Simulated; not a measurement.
Gd:
```yaml
crystal:
  lattice:
    - [3.61863, 0.00000, 0.00000]
    - [-1.80931, 3.13382, 0.00000]
    - [0.00000, 0.00000, 5.79748]
  atoms:
    - { symbol: Gd, position: [0.33333, 0.66667, 0.50000], spin: 7.5 }
    - { symbol: Gd, position: [0.66667, 0.33333, 0.00000], spin: -7.5 }
```

Relaxed with PBE. Special points in fractions of this cell's reciprocal vectors: Γ (0.000, 0.000, 0.000); M (0.500, 0.000, 0.000); K (0.333, 0.333, 0.000); A (0.000, 0.000, 0.500); L (0.500, 0.000, 0.500); H (0.333, 0.333, 0.500).

List the band energies nearest the Fermi level at these points for DFT-PBE with PAW potentials.

In eV from the Fermi level; about four levels below and three above (degenerate sets whole), none deeper than 8.9 eV; points with the same levels are listed once.

```json
[
 {"k": "Γ ↑", "below": "-4.51 -4.51 -4.50 -1.94", "above": "0.46 0.50 0.59 0.59"},
 {"k": "M ↑", "below": "-4.48 -1.81 -1.10 -0.94", "above": "0.32 0.55 0.60"},
 {"k": "K ↑", "below": "-0.87 -0.63 -0.21 -0.16", "above": "0.54 0.56 0.58"},
 {"k": "A ↑", "below": "-4.51 -4.51 -4.50 -3.43 -2.73", "above": "0.20 0.47 0.62 0.62"},
 {"k": "L ↑", "below": "-4.48 -1.91 -1.63 -0.27", "above": "0.40 0.50 0.60"},
 {"k": "H ↑", "below": "-0.52 -0.47 -0.45 -0.20", "above": "0.15 0.59 0.65"}
]
```

Space group P6_3/mmc (hcp (Mg type)). The cell was relaxed with PBE under the symmetry of its start, as lowered by the spin order. The final state is antiferromagnetic, chosen from 5 collinear starts compared on coarse meshes (ties went to the first, and starts can fall back to one state), not a proven ground state. Textbook magnetic order: ferromagnetic. The 4f shell is in the valence, and the state reached may lie above the lowest one. No Hubbard U is applied. Point labels and valley counts follow the cell and symmetry of the run, lower than the named group. Scalar-relativistic: spin–orbit coupling is off unless named, which matters more the heavier the elements.

Potentials: the earlier of the program's two PAW sets.
